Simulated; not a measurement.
**Pa: strain and displacement**

```
CELL_PARAMETERS angstrom
-1.97000 1.97000 1.62200
1.97000 -1.97000 1.62200
1.97000 1.97000 -1.62200
ATOMIC_POSITIONS crystal
Pa 0.00000 0.00000 0.00000
```

The cell is COD entry 1537782, as deposited and not checked against the literature; nothing was relaxed.

Where the f shell is localised, expect the real compound to differ from this run without U.

Spin–orbit coupling is left out, though it moves levels of the heavy atoms by tenths of an eV or more.

Theory: DFT, PBE, all-electron PAW with datasets made for the crystal, scalar-relativistic.

Settings: a Γ-centred 13×13×13 k mesh, Fermi–Dirac smearing of 0.05 eV, cutoff 300 eV (chosen by the program for this cell), no spin polarisation.

The unchanged cell is at -1.40 GPa, so energy changes include a term −P ΔV where the volume moves.

In a metal, stresses and small energies carry noise from the k mesh.

x, y and z are the Cartesian axes of the cell as listed; fractional coordinates follow a strain, and an engineering shear is twice the off-diagonal strain component.

With this change (xy engineering shear strain of -2 %), what becomes of the energy and stress?

Energy change +1 meV/atom; stress change (xx, yy, zz, yz, xz, xy) 0.06, 0.06, -0.05, 0.00, 0.00, 0.79 GPa, compression positive.

With x and y strained by -1 %, z held: energy change +2 meV/atom; stress change (xx, yy, zz, yz, xz, xy) 2.34, 2.34, 0.71, 0.00, 0.00, 0.00 GPa, compression positive.

Run times: 3 timed runs behind this took 7.7 to 19 s of wall time each, on one thread of AMD EPYC 9R45 (Zen 5) or Intel Xeon Platinum 8488C (Sapphire Rapids). Launch command: `dft run input.yaml --threads 1 --pin off --max-ram 2048MiB --backend cpu --events-out ev --progress --plain --runs-dir out`. The hosts were shared, and the program was a development build.
